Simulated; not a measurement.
NiO (nearly rock salt, R-3m) at seven volumes, r²SCAN (plane waves, PAW), shape and atoms relaxed at each. One row is withheld.

| V (Å³/atom) | P (GPa) |
|---|---|
| 8.205 | 25.22 |
| 8.476 | ? |
| 8.746 | 7.07 |
| 9.017 | -0.01 |
| 9.287 | -6.03 |
| 9.558 | -11.14 |
| 9.828 | -15.49 |

Fit the shown pressures and predict the withheld one.

P = (3/2)B₀(x^(7/2) − x^(5/2))[1 + (3/4)(B′ − 4)(x − 1)] with x = (V₀/V)^(2/3). Least squares on the six rows gives V₀ = 9.016 Å³/atom, B₀ = 217 GPa, B′ = 4.41. At V = 8.476, x = 1.0420 and P = 15.36 GPa. The run itself gave 15.40 GPa.

The cell lies within 0.08 Å of space group Fm-3m (rock salt), so the lower symmetry may be a remainder of the relaxation or due to the spin order. The cell was relaxed with r²SCAN under the symmetry of its start, as lowered by the spin order. The final state is antiferromagnetic, chosen from 3 collinear starts compared on coarse meshes (ties went to the first, and starts can fall back to one state), not a proven ground state. Textbook magnetic order: antiferromagnetic. Other orbital occupations within this spin state were not tried. No Hubbard U is applied.

Potentials: the later of the program's two PAW sets.
